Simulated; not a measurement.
SnSe:
```
CELL_PARAMETERS angstrom
      1.93722    -5.79098     0.00000
      1.93722     5.79098     0.00000
      0.00000     0.00000     6.04928
ATOMIC_POSITIONS crystal
  Sn 0.15574 0.84426 0.25000
  Sn 0.84426 0.15574 0.75000
  Se 0.81884 0.18116 0.25000
  Se 0.18116 0.81884 0.75000
```

The unnamed program at the r²SCAN+D4 level (PAW) gives a gap of 0.55 eV without spin–orbit coupling, maximum on the Y–C0 line, 25 % of the way from Y, minimum on the Σ0–Γ line, 33 % of the way from Σ0.

**Question.** What happens when spin–orbit coupling is switched on?

**Answer.** The gap falls by 0.01 eV, to 0.54 eV; maximum on the Y–C0 line, 23 % of the way from Y, minimum on the Σ0–Γ line, 33 % of the way from Σ0.

**Question.** Give the electron effective mass with spin–orbit coupling.

**Answer.** 0.32, 0.32, 0.99 mₑ (principal values).

**Question.** Give the hole effective mass with spin–orbit coupling.

**Answer.** 0.32, 1.00, 1.2 mₑ (principal values).

Space group Cmcm. This is a known high-temperature phase of the composition, computed here at zero pressure and temperature. The cell was relaxed with r²SCAN+D4 under the symmetry of its start. At this level the phase is dynamically unstable (imaginary phonons).

Potentials: the later of the program's two PAW sets.
